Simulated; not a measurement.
# Ba3Ca: distorted cells

Method: DFT PBE, scalar-relativistic, plane waves, PAW.

Cutoff 420 eV; k points 6×6×6 on the computed 4-atom cell (Γ-centred); Gaussian smearing, width 0.10 eV; no spin polarisation.

Reference cell:

```
CELL_PARAMETERS angstrom
6.25493 0.00000 0.00000
0.00000 6.25493 0.00000
0.00000 0.00000 6.25493
ATOMIC_POSITIONS crystal
Ba 0.00000 0.50000 0.50000
Ba 0.50000 0.00000 0.50000
Ba 0.50000 0.50000 0.00000
Ca 0.00000 0.00000 0.00000
```

Each variant moves atoms of this cell by the vectors given, if any (Å), and then applies a symmetric strain (tensor components, Cartesian axes). The reference cell isn't relaxed at this level. Energies are per atom at zero smearing, counted from the lowest variant. Pressure is positive in compression.

1. strain (xx yy zz yz xz xy, %) 0.29 -2.71 0.29 0.00 0.00 0.00; moves: Ba1 (0.000, -0.030, 0.000); Ba2 (0.000, 0.027, 0.000); Ba3 (0.000, -0.030, 0.000); Ca4 (0.000, 0.032, 0.000)
2. no strain; moves: Ba2 (0.000, 0.000, 0.090)
3. strain (xx yy zz yz xz xy, %) -0.70 5.30 5.30 0.00 0.00 0.00; moves: Ba1 (-0.256, 0.000, 0.000); Ba2 (0.107, 0.000, 0.000); Ba3 (0.107, 0.000, 0.000); Ca4 (0.042, 0.000, 0.000)

| variant | ΔE (meV/atom) | P (GPa) | largest force (eV/Å) | space group |
| --- | --- | --- | --- | --- |
| 1 | 0.0 | -0.17 | 0.10 | P4mm |
| 2 | 2.1 | -0.36 | 0.12 | Pmm2 |
| 3 | 55.3 | -1.05 | 0.56 | P4mm |

Run times: 3 timed runs behind this (PBE single point; inputs of 4 atoms) took 35 to 67 s of wall time each, on one thread (processor not recorded). Launch command: `dft run input.yaml --threads 1 --pin off --max-ram 1331MiB --backend cpu --events-out ev --progress --plain --runs-dir out`. The program was a development build.
